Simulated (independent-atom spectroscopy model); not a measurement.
**X-ray reflectivity of SiC / InP**

Model calculation of the specular X-ray reflectivity by Parratt recursion with Névot-Croce roughness and Henke factors; no beam divergence or background; θ is the grazing angle of incidence, not 2θ. Photon energy 6930.3 eV; layers from the top.

```tsv
layer	density (g/cm³)	thickness (nm)	roughness of its top (nm)
SiC	2.83	2.67	0.67
InP	4.81	substrate	0.17
```

```csv
θ (°),log₁₀ R
0.1,-0.02
0.15,-0.03
0.2,-0.04
0.25,-0.07
0.3,-0.12
0.35,-0.40
0.4,-0.99
0.45,-1.39
0.5,-1.72
0.55,-2.01
0.6,-2.27
0.65,-2.52
0.7,-2.77
0.75,-3.02
0.8,-3.27
0.85,-3.54
0.9,-3.83
0.95,-4.15
1,-4.50
1.05,-4.86
1.1,-5.06
1.15,-5.00
1.2,-4.85
1.25,-4.72
1.3,-4.62
1.35,-4.55
1.4,-4.51
1.45,-4.49
1.5,-4.48
1.55,-4.48
1.6,-4.50
1.65,-4.52
1.7,-4.55
1.75,-4.59
1.8,-4.63
1.85,-4.68
1.9,-4.73
1.95,-4.79
2,-4.86
2.05,-4.92
2.1,-4.99
2.15,-5.07
2.2,-5.15
2.25,-5.23
2.3,-5.31
2.35,-5.40
2.4,-5.48
2.45,-5.57
2.5,-5.65
2.55,-5.73
```

The reflectivity stays below one half from 0.35° on. Away from its ends the grid shows 1 minimum deeper than 0.02 in log₁₀ R, and log₁₀ R is -5.7 at 2.55°.
